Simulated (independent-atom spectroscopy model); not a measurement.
**X-ray reflectivity of HfN / WSe₂ / Si**

Simulated: specular X-ray reflectivity by Parratt recursion with Névot-Croce roughness and Henke factors; no beam divergence or background; θ is the grazing angle of incidence, not 2θ. Photon energy 8047.8 eV; layers from the top.

```
layer  density (g/cm³)  thickness (nm)  roughness of its top (nm)
  HfN            12.96            4.94                       0.57
 WSe₂             8.34             4.6                       0.25
   Si             2.33       substrate                       0.22
```

```
θ (°)  log₁₀ R
  0.1    -0.02
 0.15    -0.02
  0.2    -0.03
 0.25    -0.06
  0.3    -0.10
 0.35    -0.15
  0.4    -0.25
 0.45    -0.42
  0.5    -0.68
 0.55    -1.03
  0.6    -1.38
 0.65    -1.59
  0.7    -1.64
 0.75    -1.70
  0.8    -1.82
 0.85    -2.03
  0.9    -2.37
 0.95    -2.93
    1    -4.32
 1.05    -3.59
  1.1    -3.02
 1.15    -2.81
  1.2    -2.77
 1.25    -2.83
  1.3    -2.99
 1.35    -3.23
  1.4    -3.57
 1.45    -3.89
  1.5    -3.91
 1.55    -3.76
  1.6    -3.66
 1.65    -3.66
  1.7    -3.76
 1.75    -3.96
  1.8    -4.28
 1.85    -4.68
  1.9    -4.72
 1.95    -4.44
    2    -4.23
 2.05    -4.14
```

The reflectivity stays below one half from 0.45° on. Away from its ends the grid shows 3 minima deeper than 0.02 in log₁₀ R, and log₁₀ R is -4.1 at 2.05°.
